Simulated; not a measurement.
# CsCl-type CmHg

Level of theory: DFT, PBEsol, scalar-relativistic, collinear spin; plane waves to 420 eV with PAW datasets, 8×8×8 k-mesh, Gaussian smearing of 0.05 eV; PAW files: the program's generated set soft_2.

```cif
data_structure
_symmetry_space_group_name_H-M 'Pm-3m'
_symmetry_Int_Tables_number 221
_cell_length_a 3.6959
_cell_length_b 3.6959
_cell_length_c 3.6959
_cell_angle_alpha 90.000
_cell_angle_beta 90.000
_cell_angle_gamma 90.000
_cell_volume 50.48
loop_
_atom_site_label
_atom_site_type_symbol
_atom_site_symmetry_multiplicity
_atom_site_Wyckoff_symbol
_atom_site_fract_x
_atom_site_fract_y
_atom_site_fract_z
_atom_site_occupancy
Cm1 Cm 1 a 0.00000 0.00000 0.00000 1
Hg1 Hg 1 b 0.50000 0.50000 0.50000 1
```

This is a trial structure made by placing the elements on a prototype's sites, so it needn't be the stable form.

Magnetic state: ferromagnetic, site spin moments Cm 6.85 μB.

Problem. Which orbitals carry the states at the Fermi level, and how many states are there?

Solution. Within 0.1 eV of it: Cm 6d 71 %, Cm 5f 23 % (shares among the projected shells; no valence p shell of Cm is among them). The density of states at the Fermi level is about 2.5 states/eV per cell, averaged over 0.3 eV.

Density of states (tetrahedra, averaged over 0.3 eV; states/eV per cell of 2 atoms; energy in eV from the Fermi level; projections on Löwdin-orthogonalised atomic orbitals, summed over sites):

```csv
E,total,Cm 5f up,Cm 5f down,Cm 6d up,Cm 6d down,Hg 6s
-6.70,0.3,0.0,0.0,0.0,0.0,0.1
-6.40,0.3,0.0,0.0,0.0,0.0,0.1
-6.10,0.4,0.0,0.0,0.0,0.0,0.2
-5.80,0.5,0.0,0.0,0.1,0.0,0.2
-5.50,0.7,0.0,0.0,0.1,0.0,0.3
-5.20,1.1,0.0,0.0,0.2,0.1,0.6
-4.90,1.6,0.1,0.0,0.3,0.2,0.8
-4.60,0.9,0.0,0.0,0.1,0.2,0.4
-4.30,0.3,0.0,0.0,0.0,0.1,0.1
-4.00,0.1,0.0,0.0,0.0,0.0,0.0
-3.70,0.2,0.0,0.0,0.0,0.0,0.0
-3.40,0.7,0.5,0.0,0.1,0.0,0.0
-3.10,18.5,17.9,0.0,0.2,0.0,0.0
-2.80,4.3,4.0,0.0,0.1,0.0,0.0
-2.50,0.4,0.1,0.0,0.1,0.0,0.0
-2.20,0.5,0.1,0.0,0.1,0.1,0.0
-1.90,0.7,0.1,0.0,0.3,0.1,0.0
-1.60,1.3,0.1,0.0,0.5,0.2,0.0
-1.30,1.6,0.0,0.1,0.4,0.5,0.0
-1.00,1.3,0.0,0.1,0.3,0.4,0.0
-0.70,1.0,0.0,0.1,0.3,0.3,0.0
-0.40,1.1,0.0,0.2,0.4,0.2,0.0
-0.10,2.3,0.0,0.4,1.3,0.2,0.0
0.20,2.2,0.0,0.9,0.6,0.2,0.0
0.50,9.0,0.0,8.2,0.1,0.4,0.0
0.80,10.1,0.0,8.7,0.6,0.5,0.1
1.10,5.9,0.0,3.1,1.1,1.2,0.0
1.40,1.8,0.0,0.4,0.5,0.5,0.1
1.70,1.1,0.0,0.0,0.7,0.1,0.0
2.00,1.3,0.0,0.1,0.6,0.4,0.0
2.30,1.9,0.0,0.2,0.4,0.9,0.1
2.60,1.6,0.0,0.2,0.4,0.6,0.1
2.90,1.6,0.0,0.1,0.4,0.6,0.1
3.20,1.5,0.0,0.1,0.5,0.5,0.0
3.50,1.7,0.0,0.0,0.9,0.3,0.0
3.80,1.3,0.0,0.0,0.6,0.3,0.0
4.10,1.0,0.0,0.0,0.4,0.2,0.0
```

Without a U the 5f levels of Cm lie too near the Fermi level, so their share of the states there, and what hangs on it, is overstated. Scalar-relativistic only: spin–orbit splittings of the heavy atoms' levels are missing. The run wasn't fully tested for a lower electronic state. Site moments are of spin, integrated over atomic spheres. Only parallel moments were tried, so the real magnetic order may be another.

The run behind this (2 atoms in its input, 2 SCF iterations) took 11 s (wall time) on 4 threads (processor not recorded). The program was a development build.
